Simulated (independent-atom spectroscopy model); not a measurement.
## Simulated characterisation of La₃Si₄Ni₄

Density 6.257 g/cm³ (from a DFT-relaxed cell); formula mass 764 g/mol; mass fractions La 54.6 %, Si 14.7 %, Ni 30.7 %.

**Electron-excited X-ray lines.** Simulated for a thin foil from relativistic binary-encounter-Bethe cross sections with tabulated yields, Coster-Kronig feeding and branching; no absorption or detector response. Only a fixed set of main lines is modelled (Kα, Kβ; from Sc Lℓ, Lη, Lα, Lβ1-4,6,15, Lγ1-3; from Gd Mα and Mβ, which are rough), and Siegbahn partners within 80 eV are merged at their weighted mean. Lines under 0.5 % are left out.

Conditions: 60 keV beam, spectrum up to 10 keV.

```csv
energy (keV),assignment,relative intensity
0.743,Ni Lℓ,7.4
0.760,Ni Lη,1.9
0.851,"Ni Lα1,2",100.0
0.868,Ni Lβ1,27.5
0.940,"Ni Lβ3,4",5.3
1.740,"Si Kα1,2",90.1
1.836,"Si Kβ1,3",2.5
4.121,La Lℓ,2.4
4.529,La Lη,0.76
4.649,"La Lα1,2",62.7
5.042,La Lβ1,27.4
5.062,La Lβ4,4.2
5.143,La Lβ3,6.4
5.212,La Lβ6,0.56
5.384,"La Lβ2,15",10.2
5.792,La Lγ1,4.6
6.069,"La Lγ2,3",2.5
7.472,"Ni Kα1,2",80.4
8.265,"Ni Kβ1,3",10.9
```

**X-ray fluorescence.** Simulated primary fluorescence of a thick homogeneous sample (Sherman equation, xraylib cascade cross sections); no secondary enhancement or detector response. Only a fixed set of main lines is modelled (Kα, Kβ; from Sc Lℓ, Lη, Lα, Lβ1-4,6,15, Lγ1-3; from Gd Mα and Mβ, which are rough), and Siegbahn partners within 80 eV are merged at their weighted mean. Lines under 1 keV or 0.3 % are left out.

Conditions: 17.479 keV photons, incidence 90°, take-off 30° from the surface.

```csv
energy (keV),assignment,relative intensity,depth (μm)
4.121,La Lℓ,0.50,2.0
4.649,"La Lα1,2",17.3,2.7
5.042,La Lβ1,12.3,3.2
5.062,La Lβ4,2.7,3.3
5.143,La Lβ3,4.3,3.4
5.384,"La Lβ2,15",4.0,3.8
5.792,La Lγ1,1.4,2.2
6.069,"La Lγ2,3",0.97,2.0
7.472,"Ni Kα1,2",100.0,2.9
8.265,"Ni Kβ1,3",17.2,3.6
```

The depth is the 1/e sampling depth of each line in this geometry.

**Photon attenuation.** Computed as the mass-weighted sum of elemental attenuation coefficients from the Elam tables.

```
hν (keV)  μ/ρ (cm²/g)  half-value layer (mm)  photo (%)  coherent (%)  incoherent (%)
    3.73        495.8                0.00223       99.1           0.9             0.0
      15        60.01                 0.0185       97.5           2.3             0.2
   17.48        39.67                 0.0279       96.8           2.9             0.2
      20        27.57                 0.0402       96.1           3.6             0.4
      50        8.721                  0.127       95.6           2.9             1.4
     100        1.427                  0.777       85.9           5.6             8.4
     183       0.3543                   3.13       62.1           7.6            30.2
     376       0.1224                   9.05       24.6           5.7            69.8
     511      0.09339                   11.9       14.7           4.1            81.2
   661.7      0.07772                   14.3        9.5           3.0            87.6
```
